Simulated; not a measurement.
Clean, relaxed (110) surface of YbPb, space group P4/mmm (No. 123) (top face towards +c; held atoms: 1, 2):

```
CELL_PARAMETERS angstrom
4.52986 0.00000 0.00000
0.00000 5.08910 0.00000
0.00000 0.00000 22.08910
ATOMIC_POSITIONS crystal
Yb 0.00000 0.50000 0.38481
Pb 0.50000 0.00000 0.38481
Yb 0.00000 0.00000 0.50245
Pb 0.50000 0.50000 0.50245
Yb 0.00000 0.50000 0.62036
Pb 0.50000 0.00000 0.61985
```

These are results of DFT PBE, scalar-relativistic, plane waves, PAW, not measurements. Settings: cutoff 420 eV, Γ-centred mesh 7×6×1 on the computed 6-atom cell, Gaussian smearing of 0.10 eV; no spin polarisation. A dipole correction removes the field between periodic images along c.

E_ads counts from the clean slab and the free adsorbate (spin-polarised where it has unpaired electrons); negative means bound.  With the adsorbate the cell is lengthened along c to keep the vacuum.

(1) Cl (atom) is put at the hollow (Pb-Yb-Yb) at (0.50, 0.67) site, one adsorbate per 23.1 Å². What structure does it relax to?

Each end is the local minimum or symmetric point that its start leads to. On a slab this thin, differences under about 0.1 eV aren't settled.

Spin-orbit coupling is left out, which matters for the bands of heavy elements. Spin polarisation was left out, and a magnetic state may lie lower. Without a Hubbard U the f levels lie too near the Fermi level, so gaps, band edges and the localisation of f electrons are unreliable. The CuAu structure is a prototype's; whether YbPb takes it wasn't checked.

Results:

(1) E_ads = -4.21 eV. Contacts: Cl–Yb 2.74 Å, Cl–Pb 3.47 Å.

```
CELL_PARAMETERS angstrom
4.52986 0.00000 0.00000
0.00000 5.08910 0.00000
0.00000 0.00000 24.08910
ATOMIC_POSITIONS crystal
Yb 0.00000 0.50000 0.35286
Pb 0.50000 0.00000 0.35286
Yb 0.00000 0.00050 0.46138
Pb 0.50000 0.50120 0.46614
Yb 0.00000 0.49967 0.59096
Pb 0.50000 0.99994 0.55739
Cl 0.50000 0.50057 0.65528
```

Half the bond energy of Cl2 is 1.43 eV at this level, so against ½ Cl2 the lowest end of the 3 starts lies at -4.21 + 1.43 = -2.79 eV: splitting Cl2 onto such sites is downhill at this coverage (electronic energies alone, barriers aside).

Wall times, where recorded: PBE cell relaxation (2 atoms), 16 s; PBE relaxation (4 runs, 6 to 7 atoms), 61 s to 6.9 min each. They ran on 4 threads of Arm Neoverse V2. Launch command: `dft run input.yaml --threads 4 --pin off --max-ram 10240MiB --backend cpu --events-out ev --progress --plain --runs-dir out`. This isn't a like-for-like benchmark. The hosts were shared, and the program was a development build.
